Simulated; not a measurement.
**Cm2C in the antiCdI2 structure**

Method: PBE+U (U_eff = 4 eV on Cm 5f), scalar-relativistic; collinear spin; PAW, 420 eV, Γ-centred 10×10×6 mesh, 0.05 eV Gaussian smearing. The datasets are the program's generated set soft_2.

```xyz
3
Lattice="3.6715 0.0000 0.0000 -1.8357 3.1796 0.0000 0.0000 0.0000 6.3314" Properties=species:S:1:pos:R:3 pbc="T T T"
Cm    0.0000    2.1197    1.3874
Cm    1.8357    1.0599    4.9440
C     0.0000    0.0000    0.0000
```

The start was a prototype's sites filled with these elements, not a measured cell.

Magnetic state: ferromagnetic, site spin moments Cm 6.69; C -0.17 μB.

The run above is the reference. The same cell was run again with other input settings; several of them aren't fit for production, so the rows show the settings' effect and aren't properties of the material.

```tsv
keys changed	outcome	ΔE (meV/atom)	P (GPa)	gap on the mesh (eV)	cell moment (μB)	largest force component (eV/Å)	SCF iterations	rough core-seconds	new warnings
none (reference)	converged	0.0	0.0	metal	15.35	0.002	–	–	–
scf.algorithm: "density_mixing"	converged	0.0	-0.1	metal	15.35	0.002	12	28	–
scf.eigensolver.kind: "davidson"; scf.lower_state_search: "standard"	converged	0.0	-0.1	metal	15.35	0.002	12	40	–
hamiltonian.dispersion: "d4"	converged	–	-5.0	metal	15.35	0.015	12	30	–
scf.eigensolver.kind: "davidson"; basis.precision: "f64"; scf.algorithm: "density_mixing"	converged	0.0	-0.1	metal	15.35	0.002	12	40	–
hamiltonian.xc: "pbe" → "revpbe"	converged	–	1.5	metal	15.48	0.075	12	30	–
scf.eigensolver.kind: "davidson"; hamiltonian.xc: "pbe" → "pbesol"	converged	–	-3.5	metal	15.31	0.267	12	40	–
accuracy: "high"	converged	0.0	0.0	metal	15.35	0.002	15	40	–
```

ΔE is the energy with the smearing extrapolated to zero. It is left out where the change alters the Hamiltonian or the spin treatment. The varied runs start from atomic densities (corrected by the program's trained start where that serves), with the default search for lower states unless a row changes it, while the reference went on from a saved state, so a magnet may end in another state whatever the setting.

(1) What happens with these changes: basis.ecutwfc: 420 → "250 eV"?

(2) What happens with these changes: scf.occupations.width: 0.05 → null; scf.occupations.method: "gaussian" → "tetrahedron"; hamiltonian.hubbard: {"sites": [{"species": "Cm", "l": "f", "u_eff": 4.0}]} → {"sites": [{"species": "Cm", "l": "f", "u_eff": 5.0}], "double_counting": "fll"}?

Answers:

(1) outcome converged, ΔE (meV/atom) 1840.7, P (GPa) 0.3, gap on the mesh (eV) metal, cell moment (μB) 15.37, largest force component (eV/Å) 0.142, SCF iterations 11, rough core-seconds 17, new warnings cutoff below recommended.

(2) outcome converged, P (GPa) 0.5, gap on the mesh (eV) metal, cell moment (μB) 15.44, largest force component (eV/Å) 0.034, SCF iterations 14, rough core-seconds 40, new warnings band table not solved further; tetrahedron derivatives may miss energy slope.

The pair part of a dispersion correction pulls inward (a three-body part mostly pushes out), and in metals and ionic crystals with large ions it often overbinds.

Of the reference: Scalar-relativistic only: spin–orbit splittings of the heavy atoms' levels are missing. The run wasn't fully tested for a lower electronic state. Site moments are of spin, integrated over atomic spheres.

Hardware for the timed runs behind this: 2 threads of Arm Neoverse V1. The hosts were shared with other jobs. The program was a development build.
